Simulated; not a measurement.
Input file for the program:

Input:
```yaml
crystal:
  lattice:
    - [-2.0933461758, 3.3127720927, 6.9376096678]
    - [2.0933461758, -3.3127720927, 6.9376096678]
    - [2.0933461758, 3.3127720927, -6.9376096678]
  atoms:
    - { symbol: Y, position: [0.5, 0.0, 0.5] }
    - { symbol: Y, position: [0.8690066129, 0.8690066129, 0.0] }
    - { symbol: Y, position: [0.1309933871, 0.1309933871, 0.0] }
    - { symbol: Cu, position: [0.4801766974, 0.6684329929, 0.8117437045] }
    - { symbol: Cu, position: [0.5198233026, 0.3315670071, 0.1882562955] }
    - { symbol: Cu, position: [0.8566892885, 0.6684329929, 0.1882562955] }
    - { symbol: Cu, position: [0.1433107115, 0.3315670071, 0.8117437045] }
    - { symbol: Ge, position: [0.2833882607, 0.7833882607, 0.5] }
    - { symbol: Ge, position: [0.7166117393, 0.2166117393, 0.5] }
    - { symbol: Ge, position: [0.8095417904, 0.5, 0.3095417904] }
    - { symbol: Ge, position: [0.1904582096, 0.5, 0.6904582096] }
kpoints:
  mp_grid: { grid: [12, 12, 12] }
hamiltonian:
  xc: r2scan
  pseudopotentials: { kind: paw }
scf:
  occupations: { method: gaussian, width: 0.05 }
relax:
  f_tol: 0.01
  max_steps: 60
  cell: { stress_tol: 0.015 }
output: { eigenvalues: true }
```

Output (shortened):

```
basis.fft_grid_basis auto: the FFT boxes are laid along the combinations [[1, 0, 1], [0, 1, 1], [0, 0, 1]] of the cell's own vectors, 6.626, 4.187 and 7.968 Å …
Pseudopotential: Y, paw, valence charge 11
Pseudopotential: Cu, paw, valence charge 19
Pseudopotential: Ge, paw, valence charge 14
Functional definition: r2SCAN
Crystal: 11 atoms, lattice volume = 192.443 Å³
Basis set: ecut = 500 eV, 4895 PW (Γ), FFT grids on a1+a3, a2+a3, a3, exchange–correlation on 200×128×240 points (64 copies of the dense FFT grid, shifted against one another)
Bands: 99, of which v1, the nominal top of the filled ones, is band 83 counted from 1 (82 counted from 0)
Symmetry: 8 space group operations
Space group: Immm (ITA 71), of the structure as read, at distance tolerance 5.8e-5 Å
k-points: 280 of 1728
SCF 1 converged in 12 iterations: F = -55323.401468 eV  dr2 = 9.61e-8
relax step   1: F+E_penalty+E_count = -55323.40146754 eV  Δ(F+E_penalty+E_count) = +0.000e0 eV  max|allowed force component| = 2.995e-2 eV/Å  Δτ_max = 0.0000 Å  P = -0.006 GPa  Ω = 192.443 Å³  (12 SCF iters, dr2 threshold 1.00e-7 eV, accepted)
Crystal: 11 atoms, lattice volume = 192.370 Å³
SCF 2 converged in 9 iterations: F = -55323.401274 eV  dr2 = 2.49e-8
relax step   2: F+E_penalty+E_count = -55323.40127360 eV  Δ(F+E_penalty+E_count) = +1.939e-4 eV  max|allowed force component| = 7.405e-2 eV/Å  Δτ_max = 0.0109 Å  P = +0.024 GPa  Ω = 192.370 Å³  energy of the carried Pulay correction = +3.092e-5 eV  (9 SCF …
Crystal: 11 atoms, lattice volume = 192.429 Å³
the search or the solves at the SCF's close seem to have found levels that the self-consistency loop had missed (the run counts 1) …
SCF 3 converged in 13 iterations: F = -55323.401790 eV  dr2 = 2.39e-12
relax step   3: F+E_penalty+E_count = -55323.40178951 eV  Δ(F+E_penalty+E_count) = -3.220e-4 eV  max|allowed force component| = 5.564e-3 eV/Å  Δτ_max = 0.0041 Å  P =  0.000 GPa  Ω = 192.429 Å³  energy of the carried Pulay correction = +5.874e-6 eV  (13 SCF iters, accepted)
Crystal: 11 atoms, lattice volume = 192.429 Å³
SCF 4 converged in 5 iterations: F = -55323.401780 eV  dr2 = 5.69e-12
relax step   4: F+E_penalty+E_count = -55323.40177977 eV  Δ(F+E_penalty+E_count) = +9.744e-6 eV  max|allowed force component| = 5.563e-3 eV/Å  Δτ_max = 0.0000 Å  P =  0.000 GPa  Ω = 192.429 Å³  stress off target by 1.56e-2 GPa  SCF on the basis re-selected at …
Crystal: 11 atoms, lattice volume = 192.423 Å³
SCF 5 converged in 9 iterations: F = -55323.401800 eV  dr2 = 1.03e-10
relax step   5: F+E_penalty+E_count = -55323.40180036 eV  Δ(F+E_penalty+E_count) = -2.060e-5 eV  max|allowed force component| = 1.553e-3 eV/Å  Δτ_max = 0.0010 Å  P = +0.002 GPa  Ω = 192.423 Å³  energy of the carried Pulay correction = +2.321e-6 eV  (9 SCF …
Crystal: 11 atoms, lattice volume = 192.423 Å³
SCF 6 converged in 5 iterations: F = -55323.401797 eV  dr2 = 5.28e-12
relax step   6: F+E_penalty+E_count = -55323.40179675 eV  Δ(F+E_penalty+E_count) = +3.610e-6 eV  max|allowed force component| = 1.554e-3 eV/Å  Δτ_max = 0.0000 Å  P = +0.002 GPa  Ω = 192.423 Å³  stress off target by 6.46e-3 GPa  SCF on the basis re-selected at …
SCF converged after 5 iterations
Stability not checked: this state was not tested for a lower state beside it, because too few of the mixer's solves of this state at the end of the SCF gave a …
Free energy (F): -55323.401797 eV
Harris-Foulkes:  -55323.401797 eV  (|F-HF|=2.91e-11)
Internal energy: -55323.399162 eV  (E = F + TS)
E sigma→0 (E₀):  -55323.400479 eV
Entropy (-TS):   -0.002635 eV (-0.240 meV/atom)
Fermi energy:    13.401640 eV
--- Per-component energies (eV) ---
  E_band       = -2402.695551
  E_kinetic    = 2566.942118
  E_local      = -31459.208803  (includes V_loc(G=0)·N_el)
  E_nonlocal   = 3410.797164
  E_hartree    = 13929.185284
  E_xc         = -1122.938971
  E_vxc        = -1447.166222  (∫ρ·V_xc dr)
  E_paw        = -23376.252399  (= ΣΔE_a)
  E_vpaw       = -3420.605784  (= ΣTr[D̂ρ^β])
  E_aug_tail   = 0.000661  (compensation charges beyond the density's cutoff)
  E_vtau       = 88.175083  (kinetic-family band-sum trace: ∫τ·v_τ [+ j·A + Jᵃ·Aᵃ] dr)
  E_ewald      = -19265.914859
  E_core_change = -6.009355  (= ΣΔE_core)
  E_smearing   = -0.002635  (= −TS)
  E_closure    = 0.000000  (closes the sum)
  Σ components = -55323.401797   (vs F -55323.401797, Δ=0.00e0)
--- Forces (eV/Å), atoms counted from 1 ---
  atom   1  Y      0.00000000     0.00000000     0.00000000
  atom   2  Y      0.00000000     0.00000000    -0.00092384
  atom   3  Y      0.00000000     0.00000000     0.00092384
  atom   4  Cu     0.00000000    -0.00013973     0.00155384
  atom   5  Cu     0.00000000     0.00013973    -0.00155384
  atom   6  Cu     0.00000000     0.00013973     0.00155384
  atom   7  Cu     0.00000000    -0.00013973    -0.00155384
  atom   8  Ge     0.00000000     0.00000000     0.00112701
  atom   9  Ge     0.00000000     0.00000000    -0.00112701
  atom  10  Ge     0.00000000    -0.00130976     0.00000000
  atom  11  Ge     0.00000000     0.00130976     0.00000000
  max |Σ_I F_I| component: 7.16e-18 eV/Å
--- Stress (GPa, compression-positive) ---
       -0.001871       0.000000       0.000000
        0.000000       0.000312       0.000000
        0.000000       0.000000       0.006464
  P = ⅓ Tr σ = 0.0016 GPa (0.016 kbar)
--- Band table (eV; the first three rows and the last of 280) ---
  k-point 0: bands = ["-103.3927", "-103.3926", "-103.3895", "-103.3893", "-59.2585", "-59.2583", "-59.2346", "-59.2345", "-59.2300", "-59.2286", "-59.2265", "-59.2251", "-59.1700", "-59.1683", "-59.1521", "-59.1506", "-30.6698", "-30.5578", "-30.5475", …
  k-point 1: bands = ["-103.3927", "-103.3926", "-103.3894", "-103.3893", "-59.2585", "-59.2583", "-59.2346", "-59.2345", "-59.2300", "-59.2287", "-59.2264", "-59.2251", "-59.1700", "-59.1683", "-59.1520", "-59.1506", "-30.6696", "-30.5576", "-30.5473", …
  k-point 2: bands = ["-103.3927", "-103.3926", "-103.3894", "-103.3893", "-59.2584", "-59.2583", "-59.2346", "-59.2345", "-59.2299", "-59.2289", "-59.2263", "-59.2253", "-59.1698", "-59.1685", "-59.1519", "-59.1508", "-30.6688", "-30.5570", "-30.5467", …
  k-point 279: bands = ["-103.3927", "-103.3926", "-103.3895", "-103.3893", "-59.2585", "-59.2583", "-59.2346", "-59.2345", "-59.2300", "-59.2286", "-59.2265", "-59.2251", "-59.1700", "-59.1683", "-59.1521", "-59.1506", "-30.6698", "-30.5574", "-30.5480", …
--- Relaxed structure (4 steps of the walk, 3 accepted, 2 SCFs on fresh bases) ---
  F+E_penalty+E_count = -55323.40179675 eV   max|allowed force component| = 1.554e-3 eV/Å   (the final SCF, on the basis selected at the relaxed cell)
  cell:  # Å, volume = 192.4228 Å³
    - [-2.0917077833711657, 3.313771639729276, 6.940217155244214]
    - [2.0917077833711657, -3.313771639729276, 6.940217155244214]
    - [2.0917077833711657, 3.313771639729276, -6.940217155244214]
  atoms:
    - { symbol: Y, position: [0.4999999999999999, 0.0, 0.4999999999999999] }
    - { symbol: Y, position: [0.8693263594354628, 0.8693263594354628, 0.0] }
    - { symbol: Y, position: [0.1306736405645373, 0.1306736405645373, 0.0] }
    - { symbol: Cu, position: [0.4804205133505096, 0.6686118014096489, 0.8118087119408606] }
    - { symbol: Cu, position: [0.5195794866494904, 0.331388198590351, 0.18819128805913934] }
    - { symbol: Cu, position: [0.8568030894687885, 0.6686118014096492, 0.18819128805913932] }
    - { symbol: Cu, position: [0.14319691053121164, 0.33138819859035096, 0.8118087119408606] }
    - { symbol: Ge, position: [0.2831043866175408, 0.7831043866175408, 0.4999999999999999] }
    - { symbol: Ge, position: [0.7168956133824592, 0.2168956133824592, 0.5] }
    - { symbol: Ge, position: [0.8093850727872585, 0.5, 0.3093850727872585] }
    - { symbol: Ge, position: [0.1906149272127416, 0.49999999999999994, 0.6906149272127415] }
```

Cost: roughly 60 core-minutes on shared cores.

The first step of the workflow began from a Materials Project structure, measured or hypothetical; the Crystallography Open Database copy checked does not list it. Its standing as an ambient phase is unchecked. The cell was relaxed with r²SCAN under the symmetry of its start; whether a distortion lowers the energy is not shown. No spin polarisation was allowed. Spin–orbit coupling is left out wherever it is not named.

Potentials: the later of the program's two PAW sets.

The program is a plane-wave DFT code.
